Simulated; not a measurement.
Mo2N (anti-anatase), relaxed and computed with several functionals (plane waves, PAW).

```csv
functional,a (Å),c (Å),V (Å³/atom),ΔH_f (eV/atom),B₀ by P(V) fit (GPa)
PBEsol,4.214,7.951,11.77,-0.40,313
LDA,4.191,7.907,11.57,-0.53,327
r²SCAN,4.254,7.929,11.96,-0.31,313
```

Standing as an ambient phase not checked: Mo2N, anti-anatase. All cells were relaxed under the symmetry of their starts (and spin orders); stability against distortions was not tested throughout. Rows with no word on spin ran without spin polarisation. Scalar-relativistic: spin–orbit coupling is off unless named, which matters more the heavier the elements.

Potentials: the earlier of the program's two PAW sets. The files were generated under PBE; for other functionals the program regenerates the frozen cores, and for LDA and PBEsol the local potential too.

The program is a plane-wave DFT code.

Formation energies count from the lowest solids of the elements computed at the same level, not from gases.
